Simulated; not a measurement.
Input:

Input:
```yaml
crystal:
  lattice:
    - [2.0169991885, -5.2346154416, 0.0]
    - [2.0169991885, 5.2346154416, 0.0]
    - [0.0, 0.0, 5.7563940154]
  atoms:
    - { symbol: Y, position: [0.3101540565, 0.6898459435, 0.75] }
    - { symbol: Y, position: [0.6898459435, 0.3101540565, 0.25] }
    - { symbol: Al, position: [0.0, 0.0, 0.0] }
    - { symbol: Al, position: [0.0, 0.0, 0.5] }
    - { symbol: Ge, position: [0.3950074577, 0.6049925423, 0.25] }
    - { symbol: Ge, position: [0.6049925423, 0.3950074577, 0.75] }
kpoints:
  mp_grid: { grid: [11, 11, 7] }
  band_path:
    path:
      - [[0.0, 0.0, 0.0], [-0.5, 0.5, 0.0], [-0.2871177713, 0.7128822287, 0.0]]  # Γ-Y-C_0
      - [[0.2871177713, 0.2871177713, 0.0], [0.0, 0.0, 0.0], [0.0, 0.0, 0.5], [0.2871177713, 0.2871177713, 0.5]]  # Σ_0-Γ-Z-A_0
      - [[-0.2871177713, 0.7128822287, 0.5], [-0.5, 0.5, 0.5], [-0.5, 0.5, 0.0]]  # E_0-T-Y
      - [[0.0, 0.0, 0.0], [0.0, 0.5, 0.0], [0.0, 0.5, 0.5], [0.0, 0.0, 0.5], [-0.5, 0.5, 0.5]]  # Γ-S-R-Z-T
    npoints: 10
hamiltonian:
  xc: r2scan
  pseudopotentials: { paw: { folder: ./paw }, kind: paw }
scf:
  n_extra_bands: 12
  convergence: { dr2_threshold: 0.0000000001 }
  occupations: { method: gaussian, width: 0.05 }
checkpoint: { write: metal.run }
output:
  forces: true
  stress: true
  eigenvalues: true
  cutoff_correction: 700 eV
  dos:
    e_range: [-15.0, 12.0]
    de: 0.05
    nscf_kmesh: { grid: [17, 17, 11] }
    projected: { site_lists: { cell: [Al, Ge, Y] } }
```

Output (shortened):

```
Pseudopotential: Y, paw, valence charge 11
Pseudopotential: Al, paw, valence charge 3
Pseudopotential: Ge, paw, valence charge 14
Functional definition: r2SCAN
Crystal: 6 atoms, lattice volume = 121.554 Å³
Basis set: ecut = 500 eV, 3097 PW (Γ), exchange–correlation on 180×180×180 points (64 copies of the dense FFT grid, shifted against one another)
Bands: 40, of which v1, the nominal top of the filled ones, is band 28 counted from 1 (27 counted from 0)
Symmetry: 8 space group operations
Space group: Cmcm (ITA 63), of the structure as read, at distance tolerance 5.0e-5 Å
k-points: 144 of 847
SCF iter   1: F=—  HF=-17410.551167 eV  |F-HF|=—  |Δ(HF+E_count)|=         —  Δρ=3.36e-2  dr2=2.05e0  dr2_τ=4.23e-2  ethr=3.10e-3  ⟨swp⟩=5.9  Hψ=23125  notcnv=0  defer=29
preconditioner: auto → Kerker (q_TF=auto, 2.398 Å⁻¹)
SCF iter   2: F=—  HF=-17410.535624 eV  |F-HF|=—  |Δ(HF+E_count)|=   1.55e-2  Δρ=1.99e-2  dr2=6.08e-1  dr2_τ=6.68e-3  ethr=3.10e-3  ⟨swp⟩=3.0  Hψ=11239  notcnv=0  defer=796
SCF iter   3: F=—  HF=-17410.562862 eV  |F-HF|=—  |Δ(HF+E_count)|=   2.72e-2  Δρ=6.44e-3  dr2=6.24e-2  dr2_τ=1.18e-3  ethr=1.09e-3  ⟨swp⟩=2.0  Hψ=9645  notcnv=0  defer=796
SCF iter   4: F=—  HF=-17410.535883 eV  |F-HF|=—  |Δ(HF+E_count)|=   2.70e-2  Δρ=2.35e-3  dr2=7.41e-3  dr2_τ=4.08e-4  ethr=1.11e-4  ⟨swp⟩=2.0  Hψ=9786  notcnv=0  defer=798
SCF iter   5: F=—  HF=-17410.535891 eV  |F-HF|=—  |Δ(HF+E_count)|=   8.68e-6  Δρ=5.51e-4  dr2=4.91e-4  dr2_τ=2.90e-5  ethr=1.32e-5  ⟨swp⟩=2.0  Hψ=6479  notcnv=0  defer=798
SCF iter   6: F=—  HF=-17410.535966 eV  |F-HF|=—  |Δ(HF+E_count)|=   7.43e-5  Δρ=1.49e-4  dr2=5.11e-5  dr2_τ=6.79e-7  ethr=8.77e-7  ⟨swp⟩=2.1  Hψ=6672  notcnv=0  defer=798
SCF iter   7: F=—  HF=-17410.535979 eV  |F-HF|=—  |Δ(HF+E_count)|=   1.32e-5  Δρ=4.23e-5  dr2=4.97e-6  dr2_τ=5.26e-8  ethr=9.13e-8  ⟨swp⟩=2.0  Hψ=8703  notcnv=0  defer=798
SCF iter   8: F=—  HF=-17410.535933 eV  |F-HF|=—  |Δ(HF+E_count)|=   4.55e-5  Δρ=1.46e-5  dr2=4.17e-7  dr2_τ=1.35e-8  ethr=8.88e-9  ⟨swp⟩=2.1  Hψ=7385  notcnv=0  defer=798
SCF iter  11: F=-17410.535933 eV  HF=-17410.535933 eV  |F-HF|=1.46e-11  |Δ(HF+E_count)|=  3.31e-10  Δρ=2.41e-7  dr2=7.02e-11  dr2_τ=1.43e-12  ethr=1.00e-12  ⟨swp⟩=9.5  Hψ=28959  notcnv=0
SCF 1 converged in 11 iterations: F = -17410.535933 eV  dr2 = 7.02e-11
NSCF: frozen V_eff on 114 k-points
NSCF: frozen V_eff on 486 k-points
SCF converged after 11 iterations
Free energy (F): -17410.535933 eV
Harris-Foulkes:  -17410.535933 eV  (|F-HF|=1.46e-11)
Internal energy: -17410.534249 eV  (E = F + TS)
E sigma→0 (E₀):  -17410.535091 eV
Entropy (-TS):   -0.001684 eV (-0.281 meV/atom)
Estimated correction to a cutoff of 700 eV: -0.005172 eV
Fermi energy:    10.795375 eV
--- Per-component energies (eV) ---
  E_band       = -432.647499
  E_kinetic    = 867.071132
  E_local      = -5668.855645  (includes V_loc(G=0)·N_el)
  E_nonlocal   = 506.273654
  E_hartree    = 2584.947481
  E_xc         = -553.191923
  E_vxc        = -664.483851  (∫ρ·V_xc dr)
  E_paw        = -10664.309043  (= ΣΔE_a)
  E_vpaw       = -677.245627  (= ΣTr[D̂ρ^β])
  E_aug_tail   = 0.000002  (compensation charges beyond the density's cutoff)
  E_vtau       = 34.698027  (kinetic-family band-sum trace: ∫τ·v_τ [+ j·A + Jᵃ·Aᵃ] dr)
  E_ewald      = -4479.870265
  E_core_change = -2.599643  (= ΣΔE_core)
  E_smearing   = -0.001684  (= −TS)
  E_closure    =  0.000000  (closes the sum)
  Σ components = -17410.535933   (vs F -17410.535933, Δ=0.00e0)
  [band-id]    e_kinetic+e_local+e_nonlocal+2·e_hartree+e_vxc+e_vpaw+e_augmentation_tail+e_vtau = -432.647347   (vs E_band -432.647499, Δ=1.52e-4)
--- Forces (eV/Å), atoms counted from 1 ---
  atom   1  Y      0.00000000     0.00056617     0.00000000
  atom   2  Y      0.00000000    -0.00056617     0.00000000
  atom   3  Al     0.00000000     0.00000000     0.00000000
  atom   4  Al     0.00000000     0.00000000     0.00000000
  atom   5  Ge     0.00000000     0.00010410     0.00000000
  atom   6  Ge     0.00000000    -0.00010410     0.00000000
  max |Σ_I F_I| component: 2.78e-17 eV/Å
--- Stress (GPa, compression-positive) ---
        0.001950       0.000000       0.000000
        0.000000      -0.002804       0.000000
        0.000000       0.000000       0.006273
  P = ⅓ Tr σ = 0.0018 GPa (0.018 kbar)
--- Band table (eV; the first three rows and the last of 144) ---
  k-point 0: bands = ["-33.2131", "-33.1837", "-13.9489", "-13.9383", "-13.9357", "-13.9349", "-13.9284", "-13.9247", "-13.9012", "-13.8957", "-13.8877", "-13.8805", "-12.7219", "-12.6343", "-12.6313", "-12.5278", "-12.4725", "-12.4370", "-0.7184", "1.5819", …
  k-point 1: bands = ["-33.2116", "-33.1851", "-13.9493", "-13.9387", "-13.9364", "-13.9363", "-13.9278", "-13.9246", "-13.9007", "-13.8950", "-13.8895", "-13.8796", "-12.7178", "-12.6417", "-12.6231", "-12.5231", "-12.4779", "-12.4413", "-0.6260", "1.4334", …
  k-point 2: bands = ["-33.2075", "-33.1892", "-13.9498", "-13.9406", "-13.9394", "-13.9375", "-13.9265", "-13.9245", "-13.8995", "-13.8926", "-13.8923", "-13.8798", "-12.7083", "-12.6594", "-12.5987", "-12.5102", "-12.4952", "-12.4536", "-0.3595", "1.0459", …
  k-point 143: bands = ["-33.2013", "-33.1950", "-13.9461", "-13.9454", "-13.9331", "-13.9318", "-13.9277", "-13.9266", "-13.9039", "-13.9014", "-13.8863", "-13.8843", "-12.7271", "-12.7045", "-12.5435", "-12.5045", "-12.4993", "-12.4782", "0.5427", "0.9213", …
```

Cost: very roughly 7 core-minutes on shared cores.

The first step of the workflow began from a Materials Project structure, measured or hypothetical; the Crystallography Open Database files this formula in space group No. 63, but the cells were not matched. Its standing as an ambient phase is unchecked. The r²SCAN relaxation kept the symmetry of its start; its stability against distortions is not shown here. The run is not spin-polarised. Spin–orbit coupling is left out wherever it is not named.

Potentials: the earlier of the program's two PAW sets. The files were generated under PBE; for other functionals the program regenerates the frozen cores, and for LDA and PBEsol the local potential too.

The program is a plane-wave DFT code.
